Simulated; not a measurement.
PbSe with iodine replacing Se: gradients before and after relaxing the atoms

Start: a supercell of PbSe (rock salt type, Fm-3m) built from a structure deposited in the COD, with all atoms left at the host's positions.

Space group Fm-3m (No. 225); a = 18.3639 Å.

| site | Wyckoff | site symmetry | x | y | z |
| --- | --- | --- | --- | --- | --- |
| Pb1 | 32f | .3m | 0.3333 | 0.8333 | 0.8333 |
| Pb2 | 24e | 4m.m | 0.5000 | 0.0000 | 0.8333 |
| Pb6 | 48h | m.m2 | 0.8333 | 0.1667 | 0.0000 |
| Pb27 | 4a | m-3m | 0.0000 | 0.5000 | 0.5000 |
| I | 4b | m-3m | 0.5000 | 0.0000 | 0.0000 |
| Se29 | 48i | m.m2 | 0.6667 | 0.1667 | 0.0000 |
| Se32 | 32f | .3m | 0.8333 | 0.1667 | 0.1667 |
| Se42 | 24e | 4m.m | 0.0000 | 0.5000 | 0.3333 |

One atom of each set is listed; the run and its k-mesh use a cell of 54 atoms with edges of 12.99, 12.99, 12.99 Å.

The numbers come from a DFT calculation (PBE, plane waves and PAW, scalar-relativistic, 420 eV cutoff, Γ-centred 2×2×2 k-points, Fermi–Dirac smearing 0.01 eV, cell charge +1).

The largest force at the start is 1.3 eV/Å. Relaxing the ions at fixed cell moves them by 0.205 Å at most (atom 5, Pb) and 0.072 Å rms.

```tsv
site	moved (Å)	first shell before	first shell after	V_zz before (10²¹ V/m²)	η before
Pb1	0.007	6 Se at 3.06 Å	6 Se at 3.06 Å	-0.020	0.00
Pb2	0.205	5 Se at 3.06 Å, 1 I at 3.06 Å	5 Se at 2.91–3.06 Å, 1 I at 3.27 Å	8.06	0.00
Pb6	0.029	6 Se at 3.06 Å	6 Se at 3.05–3.08 Å	-1.64	0.04
I	0.000	6 Pb at 3.06 Å	6 Pb at 3.27 Å	0.00	–
Se29	0.014	6 Pb at 3.06 Å	6 Pb at 3.05–3.06 Å	1.32	0.93
Se32	0.007	6 Pb at 3.06 Å	6 Pb at 3.06 Å	<0.005	–
Se42	0.056	6 Pb at 3.06 Å	6 Pb at 2.91–3.08 Å	1.69	0.00
```

**Question.** How do the gradients change?

**Answer.** 

```
site  V_zz after  η after  change of V_zz
 Pb1       0.092     0.00           +0.11
 Pb2       -0.17     0.00           -8.23
 Pb6       -1.60     0.09           +0.04
   I        0.00        –            0.00
Se29        2.45     0.22               –
Se32       -0.52     0.00           -0.52
Se42        3.20     0.00           +1.51
```

The largest change of V_zz along a kept axis is on Pb2, from 8.06 to -0.17. In per cent, |V_zz| changes by -2 on Pb, +90 on Se (all sites that start above 0.5, bar those whose gradient vanishes or changes sign or whose main axis turns by over 40°). V_zz changes sign on Pb2 (same axis). On Se29 the largest principal value lies along another axis in the second run, so the two V_zz can't be compared directly. Other sites without a gradient aren't listed.

The defect repeats with the cell of 54 atoms, so it feels its images: sites between two images don't show the values beside a lone defect, and zeros or small values of η there can come from the images' arrangement. A uniform background compensates the cell's charge. Spin–orbit coupling is left out, which by the program's warning shifts gradients at and beside heavy atoms such as Pb by some per cent, and by up to a factor of two. With a gap of 0.3 eV on this mesh, small gradients can still move by 0.1 × 10²¹ V/m² or more as the k-mesh gets denser.
Before: The neighbours have not yet relaxed around the defect (largest force 1.3 eV/Å), so a real crystal will differ.
After: The relaxation keeps the site symmetry m-3m of the start, so the impurity can't leave its site; a start off the site could end lower.

Timing: of two timed runs behind this (inputs of 54 atoms), the shorter took 3.6 min of wall time and the longer 6.9 min, on 4 threads of Arm Neoverse N1. Launch command: `dft run input.yaml --threads 4 --pin off --max-ram 10240MiB --backend cpu --events-out ev --progress --plain --runs-dir out`. The machines were shared, and the program was a development build.
